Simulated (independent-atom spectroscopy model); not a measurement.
X-ray reflectivity of BN / Si

Simulated: specular X-ray reflectivity by Parratt recursion with Névot-Croce roughness and Henke factors; no beam divergence or background; θ is the grazing angle of incidence, not 2θ. Photon energy 8047.8 eV; layers from the top.

| layer | density (g/cm³) | thickness (nm) | roughness of its top (nm) |
| --- | --- | --- | --- |
| BN | 1.87 | 3.06 | 0.37 |
| Si | 2.33 | substrate | 0.8 |

```tsv
θ (°)	log₁₀ R
0.1	-0.01
0.15	-0.01
0.2	-0.03
0.25	-0.88
0.3	-1.49
0.35	-1.91
0.4	-2.26
0.45	-2.57
0.5	-2.84
0.55	-3.09
0.6	-3.32
0.65	-3.51
0.7	-3.68
0.75	-3.82
0.8	-3.93
0.85	-4.02
0.9	-4.09
0.95	-4.16
1	-4.22
1.05	-4.28
1.1	-4.34
1.15	-4.40
1.2	-4.46
1.25	-4.53
1.3	-4.60
1.35	-4.68
1.4	-4.76
1.45	-4.84
1.5	-4.92
1.55	-5.01
1.6	-5.09
1.65	-5.18
1.7	-5.27
1.75	-5.35
1.8	-5.43
1.85	-5.52
1.9	-5.59
1.95	-5.67
2	-5.74
2.05	-5.81
2.1	-5.88
2.15	-5.95
2.2	-6.01
2.25	-6.07
2.3	-6.13
2.35	-6.20
2.4	-6.26
2.45	-6.32
2.5	-6.38
2.55	-6.44
2.6	-6.51
2.65	-6.57
2.7	-6.63
2.75	-6.70
2.8	-6.76
2.85	-6.83
2.9	-6.89
2.95	-6.96
3	-7.02
3.05	-7.09
```

The reflectivity stays below one half from 0.25° on. Away from its ends the grid shows no minima deeper than 0.02 in log₁₀ R, and log₁₀ R is -7.1 at 3.05°.
